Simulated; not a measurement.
ZnSe (zinc blende, F-43m) at seven volumes, PBE in a plane-wave PAW code, scaled uniformly. One row is withheld.

```tsv
V (Å³/atom)	P (GPa)	gap on the k-mesh (eV)
21.434	6.61	1.53
22.141	4.03	1.40
22.847	1.84	1.27
23.554	-0.01	1.15
24.260	?	?
24.967	-2.90	0.93
25.674	-4.02	0.83
```

**Question.** Fit the shown pressures and predict the withheld one.

**Answer.** P = (3/2)B₀(x^(7/2) − x^(5/2))[1 + (3/4)(B′ − 4)(x − 1)] with x = (V₀/V)^(2/3). Least squares on the six rows gives V₀ = 23.551 Å³/atom, B₀ = 56.7 GPa, B′ = 4.54. At V = 24.260, x = 0.9804 and P = -1.57 GPa. The run itself gave -1.57 GPa.

**Question.** Do the same for the gap.

**Answer.** A parabola in y = ln(V/V₀) gives E_g = 1.15 + (-3.9)y + (2)y² eV; at y = 0.0297 that is 1.04 eV. The run gave 1.04 eV.

The cell was relaxed with PBE under the symmetry of its start; phonons on a q-mesh show no instability. Scalar-relativistic: spin–orbit coupling is off unless named, which matters more the heavier the elements.

Potentials: the later of the program's two PAW sets.
